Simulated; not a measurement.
SrAg₅ in space group P6/mmm (No. 191; Sr on 1a, Ag on 2c, Ag on 3g), the unnamed program at the PBE level (PAW), all energies at zero smearing, with the estimated change up to a 700 eV cutoff added, with one set of potentials and settings (totals compare only within such a set). Cell of 6 atoms (1 Sr, 5 Ag): -41498.180 eV.

| element | reference phase | E (eV/atom) |
|---|---|---|
| Sr | C2/m, 3 atoms in the cell | -3544.2201 |
| Ag | R-3m, 3 atoms in the cell | -7590.5531 |

Formation energy per atom, worked out: (-41498.180 − 1×(-3544.2201) − 5×(-7590.5531))/6 = -0.199 eV/atom (-19 kJ per mol of atoms), at 0 K, without zero-point energy or fitted corrections.

The workflow started from a Materials Project entry (that database holds measured and hypothetical structures alike); the Crystallography Open Database files this formula in space group No. 191, but the cells were not matched. Its standing as an ambient phase is unchecked. The cell was relaxed with PBE under the symmetry of its start; of distortions, only those at the zone centre were tested. No spin polarisation was allowed. The references are the lowest solids computed at this level, not always the standard phases.

Potentials: the later of the program's two PAW sets.
